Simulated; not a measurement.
Input:

Input:
```yaml
crystal:
  lattice:
    - [3.4600000446, 0.0, 0.0]
    - [-1.7300000223, 2.9964479357, 0.0]
    - [0.0, 0.0, 5.53254]
  atoms:
    - { symbol: Tl, position: [0.3333333333, 0.6666666667, 0.75] }
    - { symbol: Tl, position: [0.6666666667, 0.3333333333, 0.25] }
kpoints:
  mp_grid: { grid: [11, 11, 6] }
basis: { xc_grid: 2 }
hamiltonian:
  xc: lda
  pseudopotentials: { paw: { folder: ./paw }, kind: paw }
scf:
  occupations: { method: gaussian, width: 0.1 }
relax:
  f_tol: 0.02
  max_steps: 150
  cell: {}
output: { eigenvalues: true }
```

Output (shortened):

```
Pseudopotential: Tl, paw, valence charge 13
Functional definition: SPW92
Crystal: 2 atoms, lattice volume = 57.360 Å³
Basis set: ecut = 420 eV, 1105 PW (Γ), exchange–correlation on 48×48×80 points (8 copies of the dense FFT grid, shifted against one another)
Bands: 17, of which v1, the nominal top of the filled ones, is band 13 counted from 1 (12 counted from 0)
Symmetry: 24 space group operations
Space group: P63/mmc (ITA 194), of the structure as read, at distance tolerance 3.9e-5 Å
k-points: 64 of 726
SCF iter   1: F=—  HF=-22296.483597 eV  |F-HF|=—  |Δ(HF+E_count)|=         —  Δρ=1.65e-2  dr2=2.19e-1  ethr=3.10e-3  ⟨swp⟩=5.7  Hψ=5227  notcnv=0
preconditioner: auto → Kerker (q_TF=auto, 2.391 Å⁻¹)
SCF iter   2: F=—  HF=-22296.406359 eV  |F-HF|=—  |Δ(HF+E_count)|=   7.72e-2  Δρ=7.98e-3  dr2=5.50e-2  ethr=8.40e-4  ⟨swp⟩=3.0  Hψ=2492  notcnv=0  defer=15
SCF iter   3: F=—  HF=-22296.385515 eV  |F-HF|=—  |Δ(HF+E_count)|=   2.08e-2  Δρ=2.26e-3  dr2=2.85e-3  ethr=2.11e-4  ⟨swp⟩=2.2  Hψ=1860  notcnv=0  defer=15
SCF iter   4: F=—  HF=-22296.384713 eV  |F-HF|=—  |Δ(HF+E_count)|=   8.01e-4  Δρ=2.86e-4  dr2=4.40e-5  ethr=1.10e-5  ⟨swp⟩=1.8  Hψ=1755  notcnv=0  defer=15
SCF iter   5: F=—  HF=-22296.384728 eV  |F-HF|=—  |Δ(HF+E_count)|=   1.43e-5  Δρ=5.98e-5  dr2=1.66e-6  ethr=1.69e-7  ⟨swp⟩=2.9  Hψ=1952  notcnv=0  defer=15
SCF iter   6: F=-22296.384728 eV  HF=-22296.384728 eV  |F-HF|=3.58e-8  |Δ(HF+E_count)|=   5.47e-7  Δρ=1.29e-5  dr2=9.37e-8  ethr=3.85e-10  ⟨swp⟩=6.2  Hψ=5096  notcnv=0
SCF 1 converged in 6 iterations: F = -22296.384728 eV  dr2 = 9.37e-8
relax step   1: F+E_penalty+E_count = -22296.38472831 eV  Δ(F+E_penalty+E_count) = +0.000e0 eV  max|allowed force component| = 3.238e-17 eV/Å  Δτ_max = 0.0000 Å  P = -1.888 GPa  Ω = 57.360 Å³  (6 SCF iters, dr2 threshold 1.00e-7 eV, accepted)
Crystal: 2 atoms, lattice volume = 54.765 Å³
Basis set: ecut = 420 eV, 1087 PW (Γ), exchange–correlation on 48×48×80 points (8 copies of the dense FFT grid, shifted against one another)
iter 1 solved again at ethr=5.32e-6 eV; its pass at ethr=3.10e-3 eV (dr2=1.38e-3 eV) is discarded
SCF iter   1: F=—  HF=-22296.402942 eV  |F-HF|=—  |Δ(HF+E_count)|=         —  Δρ=1.31e-3  dr2=1.29e-3  ethr=5.32e-6  ⟨swp⟩=1.0  Hψ=6887  notcnv=0
preconditioner: auto → Kerker (q_TF=auto, 2.410 Å⁻¹)
SCF iter   2: F=—  HF=-22296.402544 eV  |F-HF|=—  |Δ(HF+E_count)|=   3.98e-4  Δρ=6.84e-4  dr2=3.56e-4  ethr=4.94e-6  ⟨swp⟩=2.0  Hψ=1856  notcnv=0
SCF iter   3: F=—  HF=-22296.402390 eV  |F-HF|=—  |Δ(HF+E_count)|=   1.53e-4  Δρ=1.59e-4  dr2=1.45e-5  ethr=1.37e-6  ⟨swp⟩=2.9  Hψ=1930  notcnv=0
SCF iter   4: F=—  HF=-22296.402388 eV  |F-HF|=—  |Δ(HF+E_count)|=   2.82e-6  Δρ=2.82e-5  dr2=2.91e-7  ethr=5.57e-8  ⟨swp⟩=2.6  Hψ=1929  notcnv=0
SCF iter   5: F=-22296.402388 eV  HF=-22296.402388 eV  |F-HF|=8.40e-10  |Δ(HF+E_count)|=   4.91e-8  Δρ=4.83e-6  dr2=1.19e-8  ethr=7.69e-10  ⟨swp⟩=4.2  Hψ=3411  notcnv=0
SCF 2 converged in 5 iterations: F = -22296.402388 eV  dr2 = 1.19e-8
relax step   2: F+E_penalty+E_count = -22296.40238765 eV  Δ(F+E_penalty+E_count) = -1.766e-2 eV  max|allowed force component| = 5.782e-18 eV/Å  Δτ_max = 0.0000 Å  P = -0.189 GPa  Ω = 54.765 Å³  energy of the carried Pulay correction = +1.858e-4 eV  (5 SCF …
Crystal: 2 atoms, lattice volume = 54.449 Å³
iter 1 solved again at ethr=1.52e-7 eV; its pass at ethr=3.10e-3 eV (dr2=3.96e-5 eV) is discarded
SCF iter   1: F=—  HF=-22296.402986 eV  |F-HF|=—  |Δ(HF+E_count)|=         —  Δρ=2.19e-4  dr2=3.77e-5  ethr=1.52e-7  ⟨swp⟩=3.4  Hψ=7342  notcnv=0
preconditioner: auto → Kerker (q_TF=auto, 2.412 Å⁻¹)
SCF iter   2: F=—  HF=-22296.402977 eV  |F-HF|=—  |Δ(HF+E_count)|=   9.42e-6  Δρ=1.31e-4  dr2=1.36e-5  ethr=1.45e-7  ⟨swp⟩=1.4  Hψ=1282  notcnv=0
SCF iter   3: F=—  HF=-22296.402972 eV  |F-HF|=—  |Δ(HF+E_count)|=   4.69e-6  Δρ=2.98e-5  dr2=7.23e-7  ethr=5.22e-8  ⟨swp⟩=2.0  Hψ=1921  notcnv=0
SCF iter   4: F=-22296.402972 eV  HF=-22296.402972 eV  |F-HF|=4.60e-9  |Δ(HF+E_count)|=   1.84e-7  Δρ=5.88e-6  dr2=1.88e-8  ethr=7.69e-10  ⟨swp⟩=4.8  Hψ=4615  notcnv=0
SCF 3 converged in 4 iterations: F = -22296.402972 eV  dr2 = 1.88e-8
relax step   3: F+E_penalty+E_count = -22296.40297172 eV  Δ(F+E_penalty+E_count) = -5.841e-4 eV  max|allowed force component| = 1.908e-17 eV/Å  Δτ_max = 0.0000 Å  P = +0.025 GPa  Ω = 54.449 Å³  energy of the carried Pulay correction = +2.083e-4 eV  (4 SCF …
Crystal: 2 atoms, lattice volume = 54.375 Å³
iter 1 solved again at ethr=1.67e-7 eV; its pass at ethr=3.10e-3 eV (dr2=4.35e-5 eV) is discarded
SCF iter   1: F=—  HF=-22296.403158 eV  |F-HF|=—  |Δ(HF+E_count)|=         —  Δρ=1.42e-4  dr2=1.65e-5  ethr=1.67e-7  ⟨swp⟩=3.2  Hψ=7230  notcnv=0
preconditioner: auto → none
SCF iter   2: F=—  HF=-22296.403153 eV  |F-HF|=—  |Δ(HF+E_count)|=   4.51e-6  Δρ=6.02e-5  dr2=2.37e-6  ethr=6.34e-8  ⟨swp⟩=1.8  Hψ=1580  notcnv=0
SCF iter   3: F=-22296.403153 eV  HF=-22296.403153 eV  |F-HF|=4.88e-8  |Δ(HF+E_count)|=   5.30e-7  Δρ=1.18e-5  dr2=7.08e-8  ethr=3.98e-10  ⟨swp⟩=3.1  Hψ=4556  notcnv=0
SCF 4 converged in 3 iterations: F = -22296.403153 eV  dr2 = 7.08e-8
relax step   4: F+E_penalty+E_count = -22296.40315255 eV  Δ(F+E_penalty+E_count) = -1.808e-4 eV  max|allowed force component| = 1.156e-17 eV/Å  Δτ_max = 0.0000 Å  P = +0.057 GPa  Ω = 54.375 Å³  energy of the carried Pulay correction = +2.130e-4 eV  (3 SCF …
Crystal: 2 atoms, lattice volume = 54.440 Å³
iter 1 solved again at ethr=3.67e-10 eV; its pass at ethr=3.10e-3 eV (dr2=9.54e-8 eV) is discarded
SCF iter   1: F=—  HF=-22296.403161 eV  |F-HF|=—  |Δ(HF+E_count)|=         —  Δρ=2.90e-5  dr2=5.86e-7  ethr=3.67e-10  ⟨swp⟩=3.1  Hψ=7207  notcnv=0
preconditioner: auto → none
SCF iter   2: F=—  HF=-22296.403160 eV  |F-HF|=—  |Δ(HF+E_count)|=   2.33e-7  Δρ=1.01e-5  dr2=2.76e-8  ethr=3.67e-10  ⟨swp⟩=2.0  Hψ=1922  notcnv=0
SCF iter   3: F=-22296.403160 eV  HF=-22296.403160 eV  |F-HF|=2.75e-9  |Δ(HF+E_count)|=   1.56e-8  Δρ=3.70e-6  dr2=4.48e-9  ethr=2.45e-11  ⟨swp⟩=3.4  Hψ=3109  notcnv=0
SCF 5 converged in 3 iterations: F = -22296.403160 eV  dr2 = 4.48e-9
relax step   5: F+E_penalty+E_count = -22296.40316027 eV  Δ(F+E_penalty+E_count) = -7.727e-6 eV  max|allowed force component| = 9.252e-18 eV/Å  Δτ_max = 0.0000 Å  P = +0.005 GPa  Ω = 54.440 Å³  energy of the carried Pulay correction = +2.082e-4 eV  (3 SCF …
Crystal: 2 atoms, lattice volume = 54.440 Å³
iter 1 solved again at ethr=8.17e-8 eV; its pass at ethr=3.10e-3 eV (dr2=2.12e-5 eV) is discarded
SCF iter   1: F=—  HF=-22296.402959 eV  |F-HF|=—  |Δ(HF+E_count)|=         —  Δρ=2.99e-5  dr2=8.69e-8  ethr=8.17e-8  ⟨swp⟩=3.0  Hψ=8507  notcnv=0
preconditioner: auto → none
SCF iter   2: F=—  HF=-22296.402966 eV  |F-HF|=—  |Δ(HF+E_count)|=   7.02e-6  Δρ=1.43e-5  dr2=1.57e-8  ethr=3.34e-10  ⟨swp⟩=2.0  Hψ=1770  notcnv=0
SCF iter   3: F=—  HF=-22296.402966 eV  |F-HF|=—  |Δ(HF+E_count)|=   1.25e-8  Δρ=3.50e-6  dr2=1.15e-9  ethr=6.02e-11  ⟨swp⟩=1.3  Hψ=1127  notcnv=0
SCF iter   4: F=-22296.402966 eV  HF=-22296.402966 eV  |F-HF|=7.28e-12  |Δ(HF+E_count)|=  7.75e-10  Δρ=2.20e-7  dr2=9.24e-12  ethr=1.00e-12  ⟨swp⟩=4.5  Hψ=5459  notcnv=0
SCF 6 converged in 4 iterations: F = -22296.402966 eV  dr2 = 9.24e-12
relax step   6: F+E_penalty+E_count = -22296.40296592 eV  Δ(F+E_penalty+E_count) = +1.944e-4 eV  max|allowed force component| = 9.252e-18 eV/Å  Δτ_max = 0.0000 Å  P = +0.002 GPa  Ω = 54.440 Å³  stress off target by 3.34e-3 GPa  SCF on the basis re-selected at …
basis re-selected at this cell: Δ(F+E_penalty+E_count) = +1.944e-4 eV, ΔP = -0.002 GPa vs the last step
the relaxation is at rest under the 24 symmetry operations that the run kept from its start: a minimum is not shown …
SCF converged after 4 iterations
Stability not checked: this state was not tested for a lower state beside it, because too few of the mixer's solves of this state at the end of the SCF gave a …
Free energy (F): -22296.402966 eV
Harris-Foulkes:  -22296.402966 eV  (|F-HF|=7.28e-12)
Internal energy: -22296.398035 eV  (E = F + TS)
E sigma→0 (E₀):  -22296.400501 eV
Entropy (-TS):   -0.004931 eV (-2.465 meV/atom)
Fermi energy:    10.908650 eV
--- Per-component energies (eV) ---
  E_band       = 30.176107
  E_kinetic    = 534.941349
  E_local      = -1562.616965  (includes V_loc(G=0)·N_el)
  E_nonlocal   = 636.942644
  E_hartree    = 577.131097
  E_xc         = -370.531743
  E_vxc        = -250.008581  (∫ρ·V_xc dr)
  E_paw        = -19775.537471  (= ΣΔE_a)
  E_vpaw       = -483.344433  (= ΣTr[D̂ρ^β])
  E_aug_tail   = -0.000079  (compensation charges beyond the density's cutoff)
  E_ewald      = -2336.443986
  E_core_change = -0.282882  (= ΣΔE_core)
  E_smearing   = -0.004931  (= −TS)
  E_closure    = 0.000000  (closes the sum)
  Σ components = -22296.402966   (vs F -22296.402966, Δ=0.00e0)
  [band-id]    e_kinetic+e_local+e_nonlocal+2·e_hartree+e_vxc+e_vpaw+e_augmentation_tail = 30.176129   (vs E_band 30.176107, Δ=2.25e-5)
--- Forces (eV/Å), atoms counted from 1 ---
  atom   1  Tl     0.00000000     0.00000000     0.00000000
  atom   2  Tl     0.00000000     0.00000000     0.00000000
  max |Σ_I F_I| component: 2.31e-18 eV/Å
--- Stress (GPa, compression-positive) ---
        0.003345       0.000000       0.000000
        0.000000       0.003345       0.000000
        0.000000       0.000000       0.000768
  P = ⅓ Tr σ = 0.0025 GPa (0.025 kbar)
--- Band table (eV; the first three rows and the last of 64) ---
  k-point 0: bands = ["-0.8996", "-0.6231", "-0.5896", "-0.5896", "-0.5296", "-0.5296", "-0.4370", "-0.4370", "-0.0679", "-0.0679", "0.5143", "5.6961", "7.8628", "19.3295", "19.3295", "21.4740", "21.4962"]
  k-point 1: bands = ["-0.8772", "-0.6304", "-0.6128", "-0.6128", "-0.5463", "-0.5463", "-0.3849", "-0.3849", "-0.0797", "-0.0797", "0.6727", "4.6232", "9.2430", "19.4521", "19.4521", "20.1385", "21.3363"]
  k-point 2: bands = ["-0.8168", "-0.6676", "-0.6321", "-0.6321", "-0.5848", "-0.5848", "-0.2866", "-0.2866", "-0.1193", "-0.1193", "1.1677", "3.1892", "11.5951", "17.1985", "19.8038", "19.8038", "20.8983"]
  k-point 63: bands = ["-0.7941", "-0.7941", "-0.5515", "-0.5515", "-0.4377", "-0.4377", "-0.2925", "-0.2925", "-0.0494", "-0.0494", "6.7989", "6.7989", "9.7331", "9.7331", "11.6266", "11.6266", "18.6016"]
--- Relaxed structure (5 steps of the walk, 5 accepted, 1 SCFs on fresh bases) ---
  F+E_penalty+E_count = -22296.40296592 eV   max|allowed force component| = 9.252e-18 eV/Å   (the final SCF, on the basis selected at the relaxed cell)
  cell:  # Å, volume = 54.4403 Å³
    - [3.3882704878581946, 0.0, 1.985841637048535e-18]
    - [-1.6941352439290973, 2.93432831737829, -9.929208185242681e-19]
    - [3.1753607367196665e-18, 0.0, 5.475628918566726]
  atoms:
    - { symbol: Tl, position: [0.3333333333333334, 0.6666666666666669, 0.75] }
    - { symbol: Tl, position: [0.6666666666666669, 0.3333333333333334, 0.25] }
```

Cost: about 15 core-seconds (a rough figure) on shared cores.

Space group P6_3/mmc (hcp (Mg type)). The cell was relaxed with LDA under the symmetry of its start. Scalar-relativistic: spin–orbit coupling is off unless named, which matters more the heavier the elements.

Potentials: the earlier of the program's two PAW sets. The files were generated under PBE; for other functionals the program regenerates the frozen cores, and for LDA and PBEsol the local potential too.

The program is a plane-wave DFT code.
